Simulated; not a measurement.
Input and command of a calculation (plane waves; scalar-relativistic PAW potentials unless the input names others):

```yaml
crystal:
  lattice:
    - [4.1386547845, 0.0, 0.0]
    - [-2.0693273923, 3.5841801809, 0.0]
    - [0.0, 0.0, 5.0123261297]
  atoms:
    - { symbol: Cu, position: [0.0, 0.0, 0.0] }
    - { symbol: Cu, position: [0.0, 0.0, 0.5] }
    - { symbol: Sn, position: [0.3333333333, 0.6666666667, 0.25] }
    - { symbol: Sn, position: [0.6666666667, 0.3333333333, 0.75] }
basis:
  ecutwfc: 500
kpoints:
  mp_grid: { grid: [12, 12, 8] }
hamiltonian:
  xc: r2scan
scf:
  occupations: { method: gaussian, width: 0.1 }
  max_iter: 3
output:
  forces: true
  eigenvalues: true
  stress: true
```

```bash
dft run input.yaml --threads 1 --pin off --max-ram 2560MiB --backend cpu --events-out ev --progress --plain --runs-dir out
```

Abridged log:
```
Basis set: ecut = 500 eV, 1873 PW (Γ), exchange–correlation on 128×128×160 points (64 copies of the dense FFT grid, shifted against one another)
Bands: 40, of which v1, the nominal top of the filled ones, is band 33 counted from 1 (32 counted from 0)
Symmetry: 24 space group operations
k-points: 95 of 1152
SCF iter   1: F=—  HF=-25339.742354 eV  |F-HF|=—  |Δ(HF+E_count)|=         —  Δρ=2.65e-2  dr2=3.34e-1  dr2_τ=4.31e-3  ethr=1.77e-3  ⟨swp⟩=5.6  Hψ=36701  notcnv=0
SCF iter   2: F=—  HF=-25339.913199 eV  |F-HF|=—  |Δ(HF+E_count)|=   1.71e-1  Δρ=4.79e-2  dr2=9.67e-1  dr2_τ=4.76e-3  ethr=5.06e-4  ⟨swp⟩=4.8  Hψ=25316  notcnv=0  recentre
SCF iter   3: F=—  HF=-25339.723271 eV  |F-HF|=—  |Δ(HF+E_count)|=   1.90e-1  Δρ=9.84e-3  dr2=5.16e-2  dr2_τ=2.80e-4  ethr=5.06e-4  ⟨swp⟩=5.8  Hψ=25747  notcnv=0
```

**Question.** What is wrong with this input?

**Answer.** The fault is too few SCF iterations (scf.max_iter: not typed → 3, the first being the value of the sound run). Setting it back cures it. The log, from which this was withheld above, says: «Error: did not converge after 3 iterations: dr2 = 5.16e-2 (threshold 1.00e-7), under the density mixer `msr1`, which `scf.mixing.algorithm: auto` chose by the deck's other keys (type `scf.mixing.algorithm: msr1` to keep it); raise `scf.max_iter`, which need not help a stalled SCF, or adjust the mixing (`scf.mixing`) or, under a smearing, its width (`scf.occupations.width` …» The run stopped without converging. A reference run on usual settings, whose relaxation ended at this geometry, converged, and the end of its own relaxation has pressure -0.02 GPa, largest force 0.000 eV/Å, no gap on the mesh.

The run took 20 s on 1 thread of Intel(R) Xeon(R) Platinum 8488C (Sapphire Rapids), on a shared host, peak memory 0.68 GiB.